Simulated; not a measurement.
Polymorphs of SnGeSe2

Method: DFT PBE, scalar-relativistic, plane waves, PAW. All cells share a 420 eV cutoff and Γ-centred k meshes spaced at most about 0.3 Å⁻¹ (about 0.25 or finer for metals, 2π included). No spin polarisation.

Energies over the elements count from the elements' standard structures at the same level, with no fitted energy shifts. The references include grey tin.

All energies are static (0 K, no zero-point motion). Only the structures computed here compete, so a lower one can exist. The k mesh leaves some 4 meV/atom of noise in the energy of each metallic cell. No dispersion correction is applied, so the spacing and binding between layers, chains or molecules are poorly described (P2_1/m, Amm2), and this can change margins and order among such cells. Kohn–Sham gaps at this level usually fall short of measured ones. The zero gap of P4/mmm at 25.4 Å³/atom, P-6m2 at 25.3 Å³/atom, P4/mmm at 24.5 Å³/atom, P4/mmm at 22.9 Å³/atom, P-6m2 at 28.4 Å³/atom may come from the functional, which often closes small gaps. The reference form of Se is held partly by dispersion forces, which this level lacks.

Invented guesses were relaxed alike, and ends that match in structure were merged. ΔE counts from the first row. Coordination counts Se atoms around Ge and Sn (those within 1.25 times the shortest such distance or 1.15 times the sum of covalent radii; a plus sign parts nearer from farther groups; the shortest distance is added where it is long for a bond). The ends were matched against large subsets of the Crystallography Open Database and the Materials Project, so a missing match doesn't prove that a structure is unreported.

```
#                     reached from  type and space group  atoms  Å³/atom                      coordination  ΔE (meV/atom)  gap on mesh (eV)  in databases
1  Ge/Sn ordered on a cell of GeSe       P2_1/m (No. 11)      8     26.6                      Sn 3+2, Ge 3              0              0.66      no match
2  Ge/Sn ordered on a cell of SnSe         Amm2 (No. 38)      4     25.8                      Sn 5, Ge 1+4             27              0.41      no match
3              KNaH2 type (P4/mmm)      P4/mmm (No. 123)      4     25.4             Sn 6, Ge 6 from 2.9 Å             34              0.00      no match
4             TaInSe2 type (P-6m2)       P-6m2 (No. 187)      4     25.3             Sn 6, Ge 6 from 2.9 Å            151              0.00      no match
5                      random cell      P4/mmm (No. 123)      4     24.5             Sn 4, Ge 4 from 2.9 Å            236              0.00      no match
6                      random cell      P4/mmm (No. 123)      4     24.6             Sn 4, Ge 4 from 2.9 Å            246              0.00      no match
7            MnAl2Cu type (P4/mmm)      P4/mmm (No. 123)      4     22.9  Sn 8 from 3.2 Å, Ge 8 from 3.0 Å            310              0.00      no match
8             TaInSe2 type (P-6m2)       P-6m2 (No. 187)      4     28.4                        Sn 6, Ge 2            393              0.00      no match
```

The lowest: Space group P2_1/m (No. 11), monoclinic, a = 4.561 Å, b = 4.043 Å, c = 11.547 Å, β = 91.0°. Sn is surrounded by 3 Se at 2.77–2.79 Å and 2 Se at 3.36 Å; around Ge lie 3 Se at 2.60–2.64 Å; Se on its first site is surrounded by 1 Ge at 2.60 Å and 2 Sn at 2.79 Å; Se on its second site is surrounded by 2 Ge at 2.64 Å and 1 Sn at 2.77 Å. Its energy over the elements is −0.321 eV/atom. Whether it is stable depends on the other phases of the system, which aren't compared here. An observed structure of this formula, if there is one, may be missing.

```yaml
crystal:
  lattice:
    - [4.56149, 0.00000, 0.00000]
    - [0.00000, 4.04259, 0.00000]
    - [-0.20195, 0.00000, 11.54531]
  atoms:
    - { symbol: Sn, position: [0.10837, 0.25000, 0.12488] }
    - { symbol: Sn, position: [0.89163, 0.75000, 0.87512] }
    - { symbol: Ge, position: [0.36380, 0.25000, 0.62451] }
    - { symbol: Ge, position: [0.63620, 0.75000, 0.37549] }
    - { symbol: Se, position: [0.47370, 0.25000, 0.84597] }
    - { symbol: Se, position: [0.00669, 0.25000, 0.36086] }
    - { symbol: Se, position: [0.99331, 0.75000, 0.63914] }
    - { symbol: Se, position: [0.52630, 0.75000, 0.15403] }
```

The second: Space group Amm2 (No. 38), orthorhombic, a = 4.193 Å, b = 4.180 Å, c = 11.761 Å. Around Sn lie 1 Se at 2.77 Å and 4 Se at 2.97 Å; Ge is surrounded by 1 Se at 2.51 Å and 4 Se at 2.96 Å; Se on its first site is surrounded by 1 Ge at 2.51 Å and 4 Sn at 2.97 Å; Se on its second site is surrounded by 1 Sn at 2.77 Å and 4 Ge at 2.96 Å. Counting Se atoms around Ge and Sn, the first has Sn 3+2, Ge 3 and the second has Sn 5, Ge 1+4. Cells relaxed within their symmetry can be saddle points.

```xyz
4
Lattice="4.1933 0.0000 0.0000 0.0000 2.0901 5.8807 0.0000 -2.0901 5.8807" Properties=species:S:1:pos:R:3 pbc="T T T"
Sn    2.0967    0.0000    4.3812
Ge    0.0000    0.0000    7.5100
Se    0.0000    0.0000   10.0155
Se    2.0967    0.0000    1.6160
```

Some candidate types were left out of the draw beforehand, so a known form may be missing.
